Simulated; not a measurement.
# LiZn₃: what symmetry allows forces and stress to be

```yaml
crystal:
  lattice:
    - [2.86445, 0.00000, 0.00000]
    - [-1.43222, 2.48068, 0.00000]
    - [0.00000, 0.00000, 9.16845]
  atoms:
    - { symbol: Li, position: [0.00000, 0.00000, 0.01208] }
    - { symbol: Zn, position: [0.00000, 0.00000, 0.47704] }
    - { symbol: Zn, position: [0.66667, 0.33333, 0.24029] }
    - { symbol: Zn, position: [0.66667, 0.33333, 0.77059] }
```

Theory: DFT PBEsol, scalar-relativistic, plane waves, PAW.

Settings: cutoff 420 eV, Γ-centred mesh 15×15×4 on the computed 4-atom cell, Gaussian smearing of 0.10 eV; no spin polarisation.

This distorted cell has space group P3m1, with 6 operations.

Q: Without a calculation: in which directions can each atom feel a force?

A: A force must be left unchanged by every operation that keeps its atom in place, so it lies in the space that those operations leave fixed. Atoms that the group maps onto each other feel forces of one size.
| atom | site symmetry | operations at the site | equivalent to atom | allowed force (Cartesian) |
| --- | --- | --- | --- | --- |
| Li1 | 3m. | 6 | 1 | along (0.00, 0.00, 1.00) |
| Zn2 | 3m. | 6 | 2 | along (0.00, 0.00, 1.00) |
| Zn3 | 3m. | 6 | 3 | along (0.00, 0.00, 1.00) |
| Zn4 | 3m. | 6 | 4 | along (0.00, 0.00, 1.00) |

That leaves 4 independent force components of 12, tied by 1 condition that the forces sum to zero, so 3 remain. A relaxation in this cell that keeps the symmetry moves the atoms in these directions alone.

Q: And the stress tensor?

A: It must be invariant under the point group, which leaves 2 independent components: yz, xz, xy vanish; xx = yy.

Q: Do the computed values obey this?

A: Yes. Forces (eV/Å):
```
Li1  0.000  0.000 -0.201
Zn2  0.000  0.000  0.456
Zn3  0.000  0.000  0.201
Zn4  0.000  0.000 -0.455
```

Stress (GPa, compression positive, xx yy zz yz xz xy): -6.80 -6.80 -5.57 0.00 0.00 0.00. The program imposes the same operations on density, forces and stress, so this confirms the analysis and is no independent test of the calculation.

The PBEsol single point behind this (4 atoms in its input) took 41 s (wall time) on one thread (processor not recorded). Launch command: `dft run input.yaml --threads 1 --pin off --max-ram 1331MiB --backend cpu --events-out ev --progress --plain --runs-dir out`. The program was a development build.
